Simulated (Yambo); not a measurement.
```
CELL_PARAMETERS angstrom
      3.97011     0.00000     0.00000
     -1.98506     3.43822     0.00000
      0.00000     0.00000    16.10000
ATOMIC_POSITIONS crystal
  Br 0.66667 0.33333 0.09638
  Br 0.33333 0.66667 0.90362
  Cd 0.00000 0.00000 0.00000
```

Response from Yambo on PBEsol (pw.x of Quantum ESPRESSO, ONCV potentials, with spin-orbit coupling) bands: 12×12×1 mesh, 118 bands, 2 Ry local-field block, 0.2 eV broadening.

**Question.** Give the static in-plane polarisability without and with local fields.

**Answer.** 
```json
[
 {"field along": "x", "α(0), independent particles (Å)": "1.87", "α(0), RPA with local fields (Å)": "1.58", "screening length 2πα (Å)": "9.9"}
]
```
Electronic (clamped-ion) response only. PBEsol gaps are usually too small, which raises these values. Convergence of the RPA response with its 12×12×1 mesh was not tested.

Geometry relaxed with PBEsol.

This is a model layer cut from the bulk structure; whether it is stable on its own was not checked.
